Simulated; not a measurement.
**Notes on BeBr$_{2}$**

```
CELL_PARAMETERS angstrom
0.00000 0.00000 5.48424
5.54510 0.00000 0.00000
2.77255 5.14482 -2.74212
ATOMIC_POSITIONS crystal
Br 0.11171 0.09529 0.22342
Br 0.88829 0.90471 0.77658
Br 0.38829 0.31871 0.77658
Br 0.61171 0.68129 0.22342
Be 0.25000 0.00000 0.00000
Be 0.75000 0.00000 0.00000
```

The numbers come from plane-wave PAW DFT: PBE, no spin polarisation, 420 eV, 5×5×5 Γ-centred k points, fermi-dirac occupations (width 0.1 eV). Nothing was relaxed.

Problem. Is the cell too large or too small?

Solution. The pressure is 4.7 GPa (compression positive), so with the atoms held at these fractions the cell would first expand; the forces are large, so a full relaxation may end otherwise.

Problem. Where is the largest force?

Solution. The largest is on Br4 (and as large on other atoms): 1.03 eV/Å, components (-0.73, 0.72, 0.00). It makes 140° with the line to a nearest neighbour, Be5 at 2.13 Å, pointing away from it.

Problem. How is the charge shared?

Solution. Bader charges in e: Be +1.64, Br -0.82. In the mean Be gives up most and Br takes most.

Problem. What is the band gap?

Solution. The gap is 5.51 eV, indirect (the least direct gap found is 5.72 eV).

Problem. Is it stable against the elements?

Solution. -0.99 eV an atom against the elements' usual phases (free molecules for gases, crystals otherwise, with no correction for O₂ or N₂), so it is bound against them; other compounds may still compete. Relaxing would lower it.

Origin: a known structure type with other elements, at an estimated volume, so it need not be a known compound.

Timing: the run behind this (6 atoms in its input) took 68 s of wall time on one thread (processor not recorded). The program was a development build.
